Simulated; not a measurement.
**Cr$_{2}$GaN, first-principles data**

Cr$_{2}$GaN:
```
CELL_PARAMETERS angstrom
     13.00494     0.00000     0.00000
      0.00000     2.93704     0.00000
      0.00000     0.00000     4.94889
ATOMIC_POSITIONS crystal
  Cr 0.59027 0.50000 0.16520
  Cr 0.40973 0.50000 0.83480
  Cr 0.09027 0.50000 0.83480
  Cr 0.90973 0.50000 0.16520
  Ga 0.25000 0.50000 0.16376
  Ga 0.75000 0.50000 0.83624
  N  0.50000 0.00000 0.00000
  N  0.00000 0.00000 0.00000
  Cr 0.59027 0.00000 0.66520
  Cr 0.40973 0.00000 0.33480
  Cr 0.09027 0.00000 0.33480
  Cr 0.90973 0.00000 0.66520
  Ga 0.25000 0.00000 0.66376
  Ga 0.75000 0.00000 0.33624
  N  0.50000 0.50000 0.50000
  N  0.00000 0.50000 0.50000
```
The run is spin-polarised; directions of the spins, atom by atom: ↑ ↑ ↑ ↑ 0 0 0 0 ↓ ↓ ↓ ↓ 0 0 0 0.

Space group Cmcm (No. 63); conventional cell a = 2.9370 Å, b = 4.9489 Å, c = 13.0049 Å, α = 90.00°, β = 90.00°, γ = 90.00°.

Method: plane-wave PAW r²SCAN. Geometry: relaxed at this level of theory. Other levels are named where they apply.

### Cell and energy

* **Volume per atom**: 11.81 Å³
* **Density**: 6.60 g/cm³
* **Formation energy from the elements (no fitted shifts)**: -0.44 eV/atom

### Electronic structure

- Electronic character = metallic (no gap)
- Density of states at the Fermi level = 0.56 states/eV per atom (mean over ±0.08 eV)

### Magnetism

Magnetic order: antiferromagnetic
Net moment: 0.00 μB per atom

### Charges

* **Bader charges**: Cr +1.06, Ga -0.53, N -1.59 e

The workflow started from a Materials Project entry (that database holds measured and hypothetical structures alike); the Crystallography Open Database copy checked does not list it. Its standing as an ambient phase is unchecked. The cell lies within 0.15 Å of space group P6_3/mmc, so the lower symmetry may be a remainder of the relaxation or due to the spin order. The r²SCAN relaxation kept the symmetry of its start, as lowered by the spin order; whether a distortion lowers the energy is not shown. Magnetic state: antiferromagnetic, chosen from 5 collinear starts compared on coarse meshes (ties went to the first, and starts can fall back to one state), not a proven ground state. The program gave a warning on the electronic state, which may not be the lowest. No Hubbard U is applied. For itinerant 3d metals, meta-GGAs of the SCAN family and hybrids are commonly reported to give too large moments. Point labels and valley counts follow the cell and symmetry of the run, lower than the named group. The references are the lowest solids computed at this level, not always the standard phases (solids in place of the gases). Scalar-relativistic: spin–orbit coupling is off unless named, which matters more the heavier the elements.

Potentials: the later of the program's two PAW sets.
